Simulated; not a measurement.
Vacancy hop by nudged elastic band: BiSI

Input:

```yaml
crystal:
  lattice:
    - [8.386809, 0.0, 0.0]
    - [0.0, 10.062188, 0.0]
    - [0.0, 0.0, 8.208366]
  atoms:
    - { symbol: Bi, position: [0.13303949, 0.12706779, 0.12435402] }
    - { symbol: Bi, position: [0.87111482, 0.87150333, 0.37398988] }
    - { symbol: Bi, position: [0.62888195, 0.37308343, 0.12355176] }
    - { symbol: Bi, position: [0.37145708, 0.62524971, 0.37498624] }
    - { symbol: I, position: [0.5217403, 0.18176811, 0.37618839] }
    - { symbol: I, position: [0.97966008, 0.67946307, 0.12618802] }
    - { symbol: I, position: [0.02109504, 0.31675892, 0.37723793] }
    - { symbol: S, position: [0.82638157, 0.03957466, 0.12137468] }
    - { symbol: S, position: [0.1789264, 0.95845258, 0.37492594] }
    - { symbol: S, position: [0.32772435, 0.46020822, 0.12561177] }
    - { symbol: S, position: [0.67749809, 0.5430379, 0.3745192] }
    - { symbol: Bi, position: [0.12717896, 0.12734015, 0.62394854] }
    - { symbol: Bi, position: [0.86747189, 0.87414118, 0.87133417] }
    - { symbol: Bi, position: [0.62898885, 0.37157481, 0.62411236] }
    - { symbol: Bi, position: [0.37240635, 0.62541749, 0.87661528] }
    - { symbol: I, position: [0.47794649, 0.82042489, 0.62342147] }
    - { symbol: I, position: [0.52075209, 0.17694159, 0.87195631] }
    - { symbol: I, position: [0.9835695, 0.68220731, 0.62444193] }
    - { symbol: I, position: [0.02169575, 0.31808997, 0.87263504] }
    - { symbol: S, position: [0.81942251, 0.03992049, 0.62356456] }
    - { symbol: S, position: [0.17664577, 0.95753298, 0.87564] }
    - { symbol: S, position: [0.32867792, 0.46108371, 0.62694265] }
    - { symbol: S, position: [0.67442953, 0.54163335, 0.87697299] }
kpoints:
  mp_grid: { grid: [2, 2, 2] }
magnetization:
  spin_polarized: false
scf:
  occupations: { method: cold, width: 0.15 }
hamiltonian:
  pseudopotentials: { kind: paw }
  xc: pbe
basis:
  ecutwfc: 420
neb:
  images: 3
  relax_end_points: true
  climbing: true
  f_tol: 0.05
  max_iterations: 40
  order_check: false
  final_atoms:
    - { symbol: Bi, position: [0.13303949, 0.12706779, 0.12435402] }
    - { symbol: Bi, position: [0.87111482, 0.87150333, 0.37398988] }
    - { symbol: Bi, position: [0.62888195, 0.37308343, 0.12355176] }
    - { symbol: Bi, position: [0.37145708, 0.62524971, 0.37498624] }
    - { symbol: I, position: [0.5217403, 0.18176811, 0.37618839] }
    - { symbol: I, position: [0.97966008, 0.67946307, 0.12618802] }
    - { symbol: I, position: [0.02109504, 0.31675892, 0.37723793] }
    - { symbol: S, position: [0.82638157, 0.03957466, 0.12137468] }
    - { symbol: S, position: [0.1789264, 0.95845258, 0.37492594] }
    - { symbol: S, position: [0.32772435, 0.46020822, 0.12561177] }
    - { symbol: S, position: [0.67749809, 0.5430379, 0.3745192] }
    - { symbol: Bi, position: [0.12717896, 0.12734015, 0.62394854] }
    - { symbol: Bi, position: [0.86747189, 0.87414118, 0.87133417] }
    - { symbol: Bi, position: [0.62898885, 0.37157481, 0.62411236] }
    - { symbol: Bi, position: [0.37240635, 0.62541749, 0.87661528] }
    - { symbol: I, position: [0.47369275, 0.82165556, 0.12827045] }
    - { symbol: I, position: [0.52075209, 0.17694159, 0.87195631] }
    - { symbol: I, position: [0.9835695, 0.68220731, 0.62444193] }
    - { symbol: I, position: [0.02169575, 0.31808997, 0.87263504] }
    - { symbol: S, position: [0.81942251, 0.03992049, 0.62356456] }
    - { symbol: S, position: [0.17664577, 0.95753298, 0.87564] }
    - { symbol: S, position: [0.32867792, 0.46108371, 0.62694265] }
    - { symbol: S, position: [0.67442953, 0.54163335, 0.87697299] }
```

The command:

```bash
dft run input.yaml --threads 4 --pin off --max-ram 8192MiB --backend cpu --events-out ev --progress --plain --runs-dir out
```

Origin of the cell: a database entry, scaled a little.

The cell is 1×1×2 cells of BiSI with one I taken out; atom 16 (I) hops into the empty site, 4.07 Å away before the end points are relaxed. All atoms were shaken by about 0.02 Å first.

Output (shortened):

```
Warning: neb: disabling space-group detection — the band's intermediate images generally break the endpoint symmetry, so no spatial operation reduces the k-mesh or symmetrises the density, ex […]
Pseudopotentials: kind: paw
Pseudopotential: Bi, paw, valence charge 15, recommended cutoff 420 eV (normal), Bi.paw
Pseudopotential: I, paw, valence charge 17, recommended cutoff 420 eV (normal), I.paw
Pseudopotential: S, paw, valence charge 6, recommended cutoff 420 eV (normal), S.paw
Functional definition: PBE
  exchange = pbe_x(kappa = kappa, mu = beta*pi^2/3)
  correlation = pbe_c(beta = beta)
parallel-image band execution: 3 concurrent image workers
NEB image 0
Crystal: 23 atoms, lattice volume = 692.701 Å³
Basis set: ecut = 420 eV, 13527 PW (Γ), exchange–correlation on 120×144×120 points (8 copies of the dense FFT grid, shifted against one another)
[… 9 lines left out …]
Initial density: superposition of atomic densities (neutral atoms: chi_scale 0, normalization atom), corrected by the library's trained network
Functional: x = pbe(κ = 0.804, μ = 0.219515), c = pbe(β = 0.066725)
SCF iter   1: F=—  HF=-158984.327051 eV  Δρ=2.53e-3  dr2=1.66e-1
SCF iter   2: F=—  HF=-158984.313125 eV  S|Δr|=    0.00e0  Δρ=1.57e-3  dr2=5.11e-2  defer=2
SCF iter   3: F=—  HF=-158984.308318 eV  S|Δr|=    0.00e0  Δρ=1.11e-3  dr2=3.12e-2  defer=2
[… 5 lines left out …]
SCF iter   9: F=—  HF=-158984.301924 eV  S|Δr|=    0.00e0  Δρ=5.85e-6  dr2=4.59e-7  defer=1
SCF iter  10: F=—  HF=-158984.301924 eV  S|Δr|=    0.00e0  Δρ=2.74e-6  dr2=1.14e-7
SCF iter  11: F=-158984.301925 eV  HF=-158984.301924 eV  S|Δr|=    0.00e0  Δρ=1.20e-6  dr2=2.90e-8
NEB iter   1: max|band force component| = 6.479e0 eV/Å  barrier→ = 3.2958 eV  barrier← = 3.2958 eV  Δτ_max = 0.2000 Å  (62 SCF iters)
NEB iter   2: max|band force component| = 1.319e0 eV/Å  barrier→ = 1.5432 eV  barrier← = 1.5432 eV  Δτ_max = 0.1790 Å  (31 SCF iters)
NEB iter   3: max|band force component| = 6.654e-1 eV/Å  barrier→ = 1.3589 eV  barrier← = 1.3589 eV  Δτ_max = 0.0511 Å  (29 SCF iters)
NEB iter   4: max|band force component| = 2.671e-1 eV/Å  barrier→ = 1.2852 eV  barrier← = 1.2852 eV  CI = image 2  Δτ_max = 0.0337 Å  (28 SCF iters)
NEB iter   5: max|band force component| = 1.538e-1 eV/Å  barrier→ = 1.2656 eV  barrier← = 1.2656 eV  CI = image 2  Δτ_max = 0.0438 Å  (25 SCF iters)
NEB iter   6: max|band force component| = 3.573e-2 eV/Å  barrier→ = 1.2561 eV  barrier← = 1.2562 eV  CI = image 2  Δτ_max = 0.0177 Å  (25 SCF iters)
NEB iter   7: max|band force component| = 4.093e-2 eV/Å  barrier→ = 1.2542 eV  barrier← = 1.2542 eV  CI = image 2  Δτ_max = 0.0000 Å  (7 SCF iters)
--- NEB band (5 images, 7 band iterations, 207 SCF iterations, 142 more in tests of the images' electronic states and relaxations of end points) ---
  forward barrier  = 1.254211 eV
  backward barrier = 1.254224 eV
  lagrangian_above_aufbau_ev (what the smearing adds, to first order; not taken off the barriers): saddle image -0.000848 eV, end points +0.007480 and +0.007499 eV
  climbing image's point = of an order that was not read
  energies are F+E_penalty+E_count in eV, relative to image 0
  image     s (Å)  Δ vs image 0  max|band force component| (eV/Å)
      0    0.0000      0.000000                                 —
      1    1.1368      0.609320                          4.093e-2
  *   2    2.2727      1.254211                          3.515e-2
      3    3.4089      0.609150                          4.083e-2
      4    4.5459     -0.000013                                 —
```

The converged band:

| image | path over all atoms (Å) | ΔF (eV) | I x | y | z (Å) |
| --- | --- | --- | --- | --- | --- |
| 0 | 0.00 | 0.000 | 4.32 | 8.39 | 5.13 |
| 1 | 1.14 | 0.609 | 4.32 | 8.52 | 4.17 |
| 2 | 2.27 | 1.254 | 4.30 | 8.59 | 3.08 |
| 3 | 3.41 | 0.609 | 4.32 | 8.52 | 1.98 |
| 4 | 4.55 | 0.000 | 4.32 | 8.39 | 1.02 |

Highest image (2), forces in eV/Å:

```xyz
23
Lattice="8.387 0.000 0.000 0.000 10.062 0.000 0.000 0.000 8.208" Properties=species:S:1:pos:R:3:forces:R:3 pbc="T T T" image=2
Bi    1.179    1.271    0.991    0.013    0.005    0.007
Bi    7.343    8.776    3.075    0.006   -0.002    0.000
Bi    5.480    3.821    0.946    0.002    0.000    0.016
Bi    2.847    5.863    3.075   -0.003    0.025    0.000
I     4.090    1.966    3.075   -0.003    0.020    0.000
I     8.544    6.690    0.995   -0.003   -0.001    0.001
I    -0.061    3.384    3.075    0.008   -0.005    0.000
S     7.008    0.512    1.025   -0.001    0.008   -0.001
S     1.428    9.689    3.075    0.002    0.011    0.000
S     2.893    4.405    0.817    0.001    0.006   -0.013
S     5.497    5.496    3.075   -0.003   -0.020    0.000
Bi    1.179    1.271    5.159    0.013    0.005   -0.007
Bi    7.193    8.842    7.179   -0.018    0.009    0.000
Bi    5.480    3.821    5.205    0.002    0.000   -0.017
Bi    2.948    6.289    7.179    0.023   -0.020    0.000
I     4.301    8.591    3.075   -0.019   -0.035    0.000
I     4.153    1.442    7.179   -0.001   -0.013    0.000
I     8.544    6.690    5.156   -0.003   -0.001   -0.001
I    -0.127    3.402    7.179    0.007   -0.006    0.000
S     7.008    0.512    5.126   -0.001    0.008    0.001
S     1.372    9.498    7.179   -0.002   -0.015    0.000
S     2.893    4.405    5.333    0.001    0.006    0.013
S     5.546    5.789    7.179   -0.020    0.016    0.000
```

Barrier of this path: 1.25 eV forwards, 1.25 eV backwards, after 7 band iterations.

Caveats: no moments, though an odd count or open d shells may carry them; no spin-orbit coupling, though heavy elements are present; the k mesh is coarse if the cell is a metal; a small cell with a neutral vacancy and no spin, whose shape can make like sites unlike; the cell is held at a rescaled volume, and strain moves barriers; the hop was drawn among near neighbours and need not be the easiest path; few images and a loose tolerance, and neither the top nor the ends were tested for their order.

Time: 14 min on 4 threads of Arm Neoverse V1, on a shared host, peak memory 4.4 GiB, from the program's own first density.
